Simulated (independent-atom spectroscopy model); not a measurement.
Calculated for a thin film: kinematic factor at the mean atomic weight, Rutherford cross section in the laboratory frame with L'Ecuyer screening, area = atoms × cross section. Energy loss, isotope splitting and nuclear resonances are left out, resolution is ideal, and atoms about as light as the ion give no peak. Conditions: 3 MeV ⁷Li ions, scattering angle 170°.

Q: Which composition gives this spectrum?

```csv
energy (keV),relative intensity
210,0.12
2527,100.0
2623,51.3
```

In this model the signal per atom, relative to the largest, is 0.00239 for the peak at 210, 0.650 for the peak at 2527, 1.00 for the peak at 2623.

A. Dy₂Pb₂C₃
B. Dy₂PbC
C. Dy₃PbC
D. Dy₂Pb₃C

A: C. Assignments: 210 C, 2527 Dy, 2623 Pb. Intensity over signal per atom gives C 0.12/0.00239 ≈ 51, Dy 100.0/0.650 ≈ 150, Pb 51.3/1.00 ≈ 51, in the ratio 1 : 3 : 1.
